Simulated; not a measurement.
WO3 in space group P6/mmm (No. 191; W on 3f, O on 6l, O on 3g) under volume change, PBEsol in a plane-wave PAW code, shape and atoms relaxed at each volume.

```tsv
V (Å³/atom)	E − E(relaxed) (meV/atom)	P (GPa)
13.625	79.3	20.04
14.074	33.8	12.55
14.523	8.1	5.90
14.972	0.0	0.00
15.421	7.4	-5.20
15.871	28.5	-9.77
16.320	61.6	-13.74
```

What does a third-order Birch–Murnaghan fit give for V₀, B₀ and B′?

V₀ = 14.97 Å³/atom, B₀ = 184 GPa, B′ = 3.2.

The workflow started from a Materials Project entry (that database holds measured and hypothetical structures alike); the Crystallography Open Database files this formula in space group No. 191, but the cells were not matched. Its standing as an ambient phase is unchecked. Symmetry was held in the PBEsol relaxation; whether a distortion lowers the energy is not shown. No spin polarisation was allowed. No Hubbard U is applied. Scalar-relativistic: spin–orbit coupling is off unless named, which matters more the heavier the elements.

Potentials: the later of the program's two PAW sets.
